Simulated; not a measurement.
Co:
```xyz
6
Lattice="0.0000 3.2070 3.2070 3.2070 0.0000 3.2070 3.2070 3.2070 0.0000" Properties=species:S:1:pos:R:3 pbc="T T T"
Co     4.8105     4.8105     4.8105
Co     3.2070     3.2070     3.2070
Co     2.4053     2.4053     0.8018
Co     2.4053     0.8018     2.4053
Co     0.8018     0.8018     0.8018
Co     0.8018     2.4053     2.4053
```
The run started spin-polarised and ended ferromagnetic.

Relaxed with PBEsol. Special points in fractions of this cell's reciprocal vectors: Γ (0.000, 0.000, 0.000); X (0.500, 0.000, 0.500); U (0.625, 0.250, 0.625); K (0.375, 0.375, 0.750); L (0.500, 0.500, 0.500); W (0.500, 0.250, 0.750).

Task: List the band energies nearest the Fermi level at these points for DFT-PBEsol with PAW potentials.

Result: In eV from the Fermi level; about four levels below and three above (degenerate sets whole), none deeper than 8.9 eV; points with the same levels are listed once.

```tsv
k	below	above
Γ ↑	-1.15 -1.15 -0.20 -0.20 -0.20	1.03 2.65 2.65 2.65
X ↑	-1.37 -1.37 -1.33 -1.33	1.23 1.23 1.97 1.97
U ↑	-1.19 -1.13 -0.98 -0.66	1.47 2.00 5.22
L ↑	-1.31 -1.31 -1.02 -1.02 -0.20	1.86 2.19 2.19
W ↑	-0.68 -0.68 -0.55 -0.55	4.69 4.69 7.02 7.02
Γ ↓	-0.87 -0.87 -0.87 -0.54 -0.54	0.15 0.15 0.15
X ↓	-0.17 -0.17 -0.06 -0.06	0.42 0.42 0.43 0.43
U ↓	-1.09 -0.72 -0.68 -0.21	0.06 0.09 0.15
L ↓	-0.59 -0.59 -0.30 -0.25 -0.25	0.09 0.15 0.32 0.32
W ↓	-0.13 -0.13 -0.06 -0.06	0.32 0.32 0.61 0.61
```

Space group Fd-3m. The first step of the workflow began from a Materials Project structure, measured or hypothetical; the Crystallography Open Database copy checked does not list it. It is not the phase usual at ambient conditions (space group No. 194). The PBEsol relaxation kept the symmetry of its start; whether a distortion lowers the energy is not shown. Magnetic state: ferromagnetic, chosen from 4 collinear starts compared on coarse meshes (ties went to the first, and starts can fall back to one state), not a proven ground state.

Potentials: the later of the program's two PAW sets.
